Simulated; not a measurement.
## A decomposition energy, worked out: Li5Ge

Level of theory: DFT PBE, scalar-relativistic, plane waves, PAW. Settings: cutoff 420 eV, Γ-centred meshes spaced at most about 0.3 Å⁻¹, and about 0.25 Å⁻¹ or finer for metals (2π included), Gaussian smearing. No spin polarisation.

Formation energies are uncorrected and refer to the elements' standard structures at the same level.

All energies are static (0 K, no zero-point motion).

A trial structure of Li5Ge (reached from: random cell; relaxed: space group I4/mmm (No. 139), a = 7.967 Å, c = 4.979 Å) has a formation energy of 0.088 eV/atom. At its composition the lowest mixture among the elements and 4 reference phases computed alike (others may be missing) consists of these:

```tsv
phase	source	ΔE_f (eV/atom)
Li (solid)	element	-0.004
Li15Ge4 (I-43d)	Materials Project	-0.334
```

The lowest database cell of Li (-0.004) lies slightly below the reference, hence the non-zero entry.

Question: Write the balanced decomposition and find its energy per atom, per formula unit and per mole of formula units.

Answer: Balancing Li and Ge gives 4 Li5Ge → 5 Li + Li15Ge4. The left side holds 24 atoms, and the products take 5/24 (Li) and 19/24 (Li15Ge4) of them. The mixture therefore lies at 5/24 × (-0.004) + 19/24 × (-0.334) = -0.265 eV/atom. The reaction energy is -0.265 − (0.088) = -0.353 eV/atom. Times 6 atoms that is -2.118 eV per Li5Ge, and times 96.485 it is -204 kJ per mole of Li5Ge. Decomposition is downhill, so the trial structure is unstable against this mixture.
